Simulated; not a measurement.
The relaxed structure here is a generated cell of GaSb: the first start was made by placing the elements on the sites of a structure type, and the end was not matched to a known phase here, so it may be hypothetical. Known forms of GaSb include space group No. 216.

The end point of a relaxation of GaSb. Method: PBE (plane waves to 420 eV, PAW, scalar-relativistic).

```cif
data_GaSb
_chemical_formula_sum 'Ga1 Sb1'
_space_group_name_H-M_alt 'P 1'
_space_group_IT_number 1
_cell_length_a 4.10065
_cell_length_b 4.10065
_cell_length_c 4.10065
_cell_angle_alpha 60.000
_cell_angle_beta 60.000
_cell_angle_gamma 60.000
loop_
_space_group_symop_operation_xyz
  'x, y, z'
loop_
_atom_site_label
_atom_site_type_symbol
_atom_site_fract_x
_atom_site_fract_y
_atom_site_fract_z
_atom_site_occupancy
Ga1 Ga 0.00000 0.00000 0.00000 1
Sb1 Sb 0.50000 0.50000 0.50000 1
```

Problem. Find the space group and the Wyckoff positions (tolerance 0.01 Å).

Solution. Space group Fm-3m (No. 225); a = b = c = 5.799 Å, α = β = γ = 90.00°

```tsv
atom	site	symmetry	x	y	z
Ga	4a	m-3m	0.0000	0.0000	0.0000
Sb	4b	m-3m	0.5000	0.5000	0.5000
```

This is the rock salt type.

Problem. Give the shortest distances between elements (the closest pairs, up to four, under 3.6 Å).

Solution. Ga–Sb 2.90 Å.

```yaml
volume_per_atom: 24.38 Å³
density: 6.52 g/cm³
band_gap: zero (metallic)
Density of states at the Fermi level: about 0.60 states/eV/atom (0.05 eV Fermi–Dirac broadening, 14×14×14 k-mesh)
```

No spin polarisation in the result.

The run could not lose the symmetry of its start: the end is stationary, and may be a saddle point rather than a minimum.
